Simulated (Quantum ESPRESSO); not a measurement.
**Electric field gradients in Ba₂SO₃ (changed cell)**

```yaml
crystal:
  lattice:
    - [3.95658, 0.00000, 0.00000]
    - [0.00000, 3.95658, 0.00000]
    - [0.00000, 0.00000, 7.98341]
  atoms:
    - { symbol: Ba, position: [0.00000, 0.00000, 0.98724] }
    - { symbol: S, position: [0.00000, 0.00000, 0.39721] }
    - { symbol: O, position: [0.50000, 0.50000, 0.06429] }
    - { symbol: Ba, position: [0.50000, 0.50000, 0.55830] }
    - { symbol: O, position: [0.50000, 0.50000, 0.87718] }
    - { symbol: O, position: [0.00000, 0.00000, 0.61578] }
```
The cell was made here from a computed Materials Project entry: one of 4 O replaced by S, cell and atoms relaxed (PBE without dispersion, pw.x of a modified build of Quantum ESPRESSO, symmetry kept). The parent is BaO2 in I4/mmm; whether this form has been observed was not checked. The swapped cell is a model, not a known phase. Stability against distortions was not tested.

Convention: |Vzz| is the largest principal value, η_Q = (Vxx − Vyy)/Vzz, |C_Q| = |eQVzz/h|. Cores are frozen. Against all-electron runs on small test molecules, this scheme's |Vzz| missed by −3 % on S, −2 to +6 % on O. Ba had no test against all-electron runs. Spin–orbit coupling is left out, a limit on Ba.

Quadrupole moments taken as inputs (sizes, barn, from the tables of PySCF and pymatgen): ¹³⁷Ba 0.245, ³³S 0.0678, ¹⁷O 0.0256.

### Question
What do the calculations give at each independent site (field gradients by PBE PAW (JTH datasets; density from pw.x of Quantum ESPRESSO, gradients reconstructed from it by a script), 22.5 Ha, k-mesh 6×6×4 through Γ)?

### Answer
| site | site symmetry | Vzz (10²¹ V/m²) | η_Q | ∣C_Q∣ (MHz) |
|---|---|---|---|---|
| Ba1 (atom 1) | 4mm | 6.05 | 0.00 | 35.8 (¹³⁷Ba) |
| S (atom 2) | 4mm | 34.70 | 0.00 | 56.9 (³³S) |
| O1 (atom 3) | 4mm | 30.36 | 0.00 | 18.8 (¹⁷O) |
| Ba2 (atom 4) | 4mm | -3.75 | 0.00 | 22.2 (¹³⁷Ba) |
| O2 (atom 5) | 4mm | 26.33 | 0.00 | 16.3 (¹⁷O) |
| O3 (atom 6) | 4mm | 20.15 | 0.00 | 12.5 (¹⁷O) |
